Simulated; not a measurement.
## Thermal properties of Dy$_{2}$TeO$_{2}$ from its phonons

Method: DFT PBE, scalar-relativistic, plane waves, PAW, and for the lanthanide a 4f-in-core norm-conserving potential. Plane waves to 630 eV; Γ-centred k mesh 12×12×4; fixed occupations. No spin polarisation. Phonons by linear response, acoustic sum rule imposed.

The cell, relaxed at this level:
```
Dy Te O
1.0
     3.90471    0.00000    0.00000
    -1.95235    3.38158    0.00000
     0.00000    0.00000    7.21740
Dy Te O
2 1 2
Direct
  0.33333 0.66667 0.30583
  0.66667 0.33333 0.69417
  0.00000 0.00000 0.00000
  0.33333 0.66667 0.61890
  0.66667 0.33333 0.38110
```

The cell was found from a structure generator's guess, not taken from experiment. Spin–orbit coupling is left out, which matters for heavy elements. The q mesh is coarse, so values between its points are rough.

Force constants from linear response on a 2×2×1 q mesh, interpolated to a fine mesh.

Phonon density of states, in bins of 10 cm⁻¹:
bin centre (cm⁻¹), share of modes (%) and a bar:
```
        5        0.0
       15        0.1
       25        0.2 #
       35        0.4 #
       45        0.7 ##
       55        1.2 ####
       65        2.0 #######
       75        3.6 ############
       85        4.9 ################
       95        6.7 ######################
      105        6.1 ####################
      115        9.3 ##############################
      125        5.7 ##################
      135        5.3 #################
      145        2.9 #########
      155        5.6 ##################
      165        4.4 ##############
      175        0.5 ##
      185        0.2 #
      195        0.1
      205        0.0
      215        0.0
      225        0.0
      235        0.0
      245        0.0
      255        1.1 ####
      265        1.8 ######
      275        2.6 ########
      285        0.8 ###
      295        0.4 #
      305        2.9 #########
      315        3.6 ###########
      325        2.3 #######
      335        1.9 ######
      345        1.3 ####
      355        0.7 ##
      365        0.5 ##
      375        1.3 ####
      385        2.6 ########
      395        1.3 ####
      405        0.8 ###
      415        0.5 ##
      425        0.4 #
      435        0.6 ##
      445        4.8 ###############
      455        2.0 #######
      465        2.5 ########
      475        2.6 #########
      485        0.4 #
      495        0.1
      505        0.1
      515        0.1
      525        0.0
      535        0.0
```

**Question.** How much zero-point energy does an atom carry?

**Answer.** 40.4 meV.

**Question.** How large are the vibrational entropy and heat capacity at 300 K?

**Answer.** S = 3.66 k_B and C_V = 2.68 k_B per atom, 89 % of the Dulong–Petit value.

**Question.** Tabulate them against temperature.

**Answer.**
| T (K) | F_vib (meV/atom) | S (k_B/atom) | C_V (k_B/atom) |
| --- | --- | --- | --- |
| 100 | 36.5 | 1.23 | 1.63 |
| 200 | 19.5 | 2.63 | 2.38 |
| 300 | -7.8 | 3.66 | 2.68 |
| 400 | -42.9 | 4.45 | 2.81 |
| 500 | -84.1 | 5.08 | 2.87 |
| 600 | -130.2 | 5.61 | 2.91 |
| 700 | -180.5 | 6.06 | 2.93 |
| 800 | -234.5 | 6.45 | 2.95 |
| 900 | -291.6 | 6.80 | 2.96 |
| 1000 | -351.6 | 7.11 | 2.97 |

The lanthanide is trivalent by construction, without f bands, f moments or other valences.

The PBE phonon run behind this took 5.6 min (wall time) on 3 threads of Intel Xeon 6975P-C (Granite Rapids), with a peak memory of 3.6 GiB. Launch command: `dft run input.yaml --threads 3 --pin off --max-ram 8448MiB --backend cpu --events-out ev --progress --plain --runs-dir out`. The host was shared, so the time is rough. The program was a development build.
